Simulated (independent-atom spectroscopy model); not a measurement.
## Microprobe k-ratios of RbFe₂As₂

Material: RbFe₂As₂, density 5.646 g/cm³ (from a DFT-relaxed cell). Simulated microprobe data: single-scattering Monte Carlo (8000 tracks, Dirac elastic cross sections, Joy-Luo stopping), k-ratios against notional pure-element standards, absorption on the way out, no fluorescence or Coster-Kronig feeding. H to Be give no line.

Beam 20 keV at normal incidence, take-off angle 40°.

```tsv
line	mass share (%)	k-ratio	k / mass fraction	escaping fraction	mean depth (nm)
Rb Lα	24.6	0.125	0.51	0.36	510
Fe Kα	32.2	0.330	1.03	0.95	410
As Lα	43.2	0.274	0.63	0.40	520
```

Run: 0.87 s of CPU time on 1 thread of Intel(R) Xeon(R) Processor @ 2.60GHz (shared host), peak memory 0.87 GiB. The time includes the standards where they had not yet been cached.
